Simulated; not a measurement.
hypothetical SnO2 (space group P4_2/nmc)

```
SnO2
1.0
    3.55777     0.00000     0.00000
    0.00000     3.55777     0.00000
    0.00000     0.00000     5.40266
Sn O
2 4
Direct
  0.00000   0.00000   0.00000
  0.50000   0.50000   0.50000
  0.00000   0.50000   0.18202
  0.00000   0.50000   0.68202
  0.50000   0.00000   0.31798
  0.50000   0.00000   0.81798
```

Level of theory: PBEsol (plane waves to 420 eV, PAW, scalar-relativistic). Harmonic phonons by density-functional perturbation theory on a 10×10×6 k mesh, in cm⁻¹; i marks imaginary ones, q is in fractions of the reciprocal vectors of the cell shown, and the three acoustic modes at Γ are left out. The non-analytic (LO-TO) term is not included, so polar modes at Γ have their transverse values. The program warned that its band solver left a few bands short of their tolerance. SnO2 was placed on the given prototype; in this space group it isn't among the measured cells at hand, so it is a hypothetical phase, unless it forms under other conditions; the measured ambient cells at hand have space group No. 136. SnO2 was relaxed with its symmetry unable to fall.

Problem. Is the structure dynamically stable at Γ, X = (0.5, 0.0, 0.0), M = (0.5, 0.5, 0.0), Z = (0.0, 0.0, 0.5)?

Solution. Unstable at this level: the lowest mode is 146i cm⁻¹ at M = (0.5, 0.5, 0.0).

Problem. List the wavenumbers at Γ, X = (0.5, 0.0, 0.0), M = (0.5, 0.5, 0.0), Z = (0.0, 0.0, 0.5), with degeneracies.

Solution. 
| q | wavenumbers (cm⁻¹) |
|---|---|
| Γ | 29i (×2), 135 (×2), 204, 288, 358 (×2), 365, 554, 559 (×2), 568, 703 (×2) |
| X = (0.5, 0.0, 0.0) | 97 (×2), 116 (×2), 216 (×2), 268 (×2), 271 (×2), 366 (×2), 530 (×2), 639 (×2), 678 (×2) |
| M = (0.5, 0.5, 0.0) | 146i (×2), 188 (×2), 196 (×2), 223 (×2), 230 (×2), 393 (×2), 531 (×2), 629 (×2), 673 (×2) |
| Z = (0.0, 0.0, 0.5) | 42i (×2), 33i (×2), 138 (×2), 149 (×2), 360 (×2), 474 (×2), 560 (×2), 569 (×2), 703 (×2) |
